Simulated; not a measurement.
Input file for the program:

Input:
```yaml
crystal:
  lattice:
    - [2.9257728529, 0.0, 0.0]
    - [-1.4628864264, 2.5337936163, 0.0]
    - [0.0, 0.0, 4.8435406858]
  atoms:
    - { symbol: Ga, position: [0.3333333333, 0.6666666667, 0.75] }
    - { symbol: Ga, position: [0.6666666667, 0.3333333333, 0.25] }
kpoints:
  mp_grid: { grid: [16, 16, 9] }
  band_path:
    path:
      - [[0.0, 0.0, 0.0], [0.5, 0.0, 0.0], [0.3333333333, 0.3333333333, 0.0], [0.0, 0.0, 0.0], [0.0, 0.0, 0.5], [0.5, 0.0, 0.5], [0.3333333333, 0.3333333333, 0.5], [0.0, 0.0, 0.5]]  # Γ-M-K-Γ-A-L-H-A
      - [[0.5, 0.0, 0.5], [0.5, 0.0, 0.0]]  # L-M
      - [[0.3333333333, 0.3333333333, 0.5], [0.3333333333, 0.3333333333, 0.0]]  # H-K
    npoints: 12
hamiltonian:
  xc: r2scan
  pseudopotentials: { paw: { folder: ./paw }, kind: paw }
scf:
  n_extra_bands: 8
  convergence: { dr2_threshold: 0.0000000001 }
  occupations: { method: gaussian, width: 0.1 }
checkpoint: { write: metal.run }
output:
  forces: true
  stress: true
  eigenvalues: true
  cutoff_correction: 700 eV
  dos:
    e_range: [-15.0, 12.0]
    de: 0.05
    nscf_kmesh: { grid: [24, 24, 13] }
    projected: { site_lists: { cell: [Ga] } }
```

Output (shortened):

```
Pseudopotential: Ga, paw, valence charge 13
Functional definition: r2SCAN
Crystal: 2 atoms, lattice volume = 35.907 Å³
Basis set: ecut = 500 eV, 917 PW (Γ), exchange–correlation on 96×96×144 points (64 copies of the dense FFT grid, shifted against one another)
Bands: 21, of which v1, the nominal top of the filled ones, is band 13 counted from 1 (12 counted from 0)
Symmetry: 24 space group operations
Space group: P63/mmc (ITA 194), of the structure as read, at distance tolerance 3.3e-5 Å
k-points: 150 of 2304
iter 1 solved again at ethr=4.12e-4 eV; its pass at ethr=3.10e-3 eV (dr2=1.07e-1 eV) is discarded
SCF iter   1: F=—  HF=-7580.171170 eV  |F-HF|=—  |Δ(HF+E_count)|=         —  Δρ=2.52e-2  dr2=1.07e-1  dr2_τ=1.24e-3  ethr=4.12e-4  ⟨swp⟩=1.5  Hψ=18760  notcnv=0
preconditioner: auto → none
SCF iter   2: F=—  HF=-7580.209697 eV  |F-HF|=—  |Δ(HF+E_count)|=   3.85e-2  Δρ=1.72e-2  dr2=4.73e-2  dr2_τ=8.25e-4  ethr=4.12e-4  ⟨swp⟩=2.0  Hψ=4365  notcnv=0
SCF iter   3: F=—  HF=-7580.239609 eV  |F-HF|=—  |Δ(HF+E_count)|=   2.99e-2  Δρ=2.20e-3  dr2=1.74e-3  dr2_τ=2.29e-5  ethr=1.82e-4  ⟨swp⟩=2.0  Hψ=6444  notcnv=0  defer=64
SCF iter   4: F=—  HF=-7580.238507 eV  |F-HF|=—  |Δ(HF+E_count)|=   1.10e-3  Δρ=9.64e-4  dr2=1.63e-4  dr2_τ=3.61e-6  ethr=6.69e-6  ⟨swp⟩=2.0  Hψ=5143  notcnv=0  defer=64
SCF iter   5: F=—  HF=-7580.238809 eV  |F-HF|=—  |Δ(HF+E_count)|=   3.02e-4  Δρ=1.17e-4  dr2=4.13e-6  dr2_τ=1.35e-7  ethr=6.28e-7  ⟨swp⟩=2.9  Hψ=5029  notcnv=0  defer=64
SCF iter   6: F=—  HF=-7580.238818 eV  |F-HF|=—  |Δ(HF+E_count)|=   9.05e-6  Δρ=1.88e-5  dr2=8.78e-8  dr2_τ=9.96e-10  ethr=1.59e-8  ⟨swp⟩=2.0  Hψ=5044  notcnv=0  defer=64
SCF iter   7: F=—  HF=-7580.238818 eV  |F-HF|=—  |Δ(HF+E_count)|=   2.56e-7  Δρ=4.66e-6  dr2=6.29e-9  dr2_τ=4.18e-11  ethr=3.38e-10  ⟨swp⟩=2.0  Hψ=5049  notcnv=0  defer=64
SCF iter   8: F=-7580.238818 eV  HF=-7580.238818 eV  |F-HF|=4.00e-11  |Δ(HF+E_count)|=   3.53e-8  Δρ=2.80e-7  dr2=1.41e-11  dr2_τ=3.03e-13  ethr=1.00e-12  ⟨swp⟩=3.8  Hψ=13766  notcnv=0
the search or the solves at the SCF's close seem to have found levels that the self-consistency loop had missed (the run counts 1) …
SCF 1 converged in 8 iterations: F = -7580.238818 eV  dr2 = 1.41e-11
NSCF: frozen V_eff on 111 k-points
NSCF: frozen V_eff on 427 k-points
SCF converged after 8 iterations
Free energy (F): -7580.238818 eV
Harris-Foulkes:  -7580.238818 eV  (|F-HF|=4.00e-11)
Internal energy: -7580.236224 eV  (E = F + TS)
E sigma→0 (E₀):  -7580.237521 eV
Entropy (-TS):   -0.002594 eV (-1.297 meV/atom)
Estimated correction to a cutoff of 700 eV: -0.001976 eV
Fermi energy:    10.353110 eV
--- Per-component energies (eV) ---
  E_band       = -68.506470
  E_kinetic    = 220.560113
  E_local      = -2450.191187  (includes V_loc(G=0)·N_el)
  E_nonlocal   = -190.712747
  E_hartree    = 1640.782916
  E_xc         = -115.144188
  E_vxc        = -116.272425  (∫ρ·V_xc dr)
  E_paw        = -4000.093670  (= ΣΔE_a)
  E_vpaw       = -820.102117  (= ΣTr[D̂ρ^β])
  E_aug_tail   = 0.000066  (compensation charges beyond the density's cutoff)
  E_vtau       = 6.645902  (kinetic-family band-sum trace: ∫τ·v_τ [+ j·A + Jᵃ·Aᵃ] dr)
  E_ewald      = -2684.131396
  E_core_change = -1.306131  (= ΣΔE_core)
  E_smearing   = -0.002594  (= −TS)
  E_closure    =  0.000000  (closes the sum)
  Σ components = -7580.238818   (vs F -7580.238818, Δ=0.00e0)
  [band-id]    e_kinetic+e_local+e_nonlocal+2·e_hartree+e_vxc+e_vpaw+e_augmentation_tail+e_vtau = -68.506562   (vs E_band -68.506470, Δ=-9.20e-5)
--- Forces (eV/Å), atoms counted from 1 ---
  atom   1  Ga     0.00000000     0.00000000     0.00000000
  atom   2  Ga     0.00000000     0.00000000     0.00000000
  max |Σ_I F_I| component: 2.89e-18 eV/Å
--- Stress (GPa, compression-positive) ---
       -0.011764       0.000000       0.000000
        0.000000      -0.011764       0.000000
        0.000000       0.000000       0.013271
  P = ⅓ Tr σ = -0.0034 GPa (-0.034 kbar)
--- Band table (eV; the first three rows and the last of 150) ---
  k-point 0: bands = ["-5.2762", "-5.1782", "-5.1475", "-5.1475", "-5.1219", "-5.1219", "-5.0647", "-5.0647", "-4.9203", "-4.9203", "-1.7424", "4.9393", "5.7608", "21.2574", "21.2574", "23.3002", "23.3002", "23.7004", "25.6359", "25.6948", "28.1933"]
  k-point 1: bands = ["-5.2722", "-5.1794", "-5.1514", "-5.1514", "-5.1248", "-5.1248", "-5.0557", "-5.0557", "-4.9225", "-4.9225", "-1.6570", "3.8129", "7.0525", "21.3321", "21.3321", "22.2909", "23.3006", "23.3006", "25.7378", "26.0819", "27.7883"]
  k-point 2: bands = ["-5.2607", "-5.1838", "-5.1582", "-5.1582", "-5.1327", "-5.1327", "-5.0342", "-5.0342", "-4.9295", "-4.9295", "-1.3994", "2.5241", "8.8369", "19.9449", "21.5513", "21.5513", "23.2681", "23.2681", "25.8648", "26.4195", "27.0591"]
  k-point 149: bands = ["-5.2292", "-5.2288", "-5.1492", "-5.1128", "-5.0759", "-5.0634", "-5.0283", "-5.0274", "-4.9159", "-4.9097", "7.0035", "7.7173", "8.3833", "9.0743", "9.5130", "10.2391", "19.3048", "19.8530", "22.9850", "24.0797", "24.8313"]
```

Cost: very roughly 30 core-seconds on shared cores.

Space group P6_3/mmc (hcp (Mg type)). The start of the workflow was typed in or built on a structure type; neither database checked (COD, Materials Project) lists it. It is not the phase usual at ambient conditions (space group No. 64). The r²SCAN relaxation kept the symmetry of its start. At this level the phase is mechanically unstable. Spin–orbit coupling is left out wherever it is not named.

Potentials: the earlier of the program's two PAW sets. The files were generated under PBE; for other functionals the program regenerates the frozen cores, and for LDA and PBEsol the local potential too.

The program is a plane-wave DFT code.
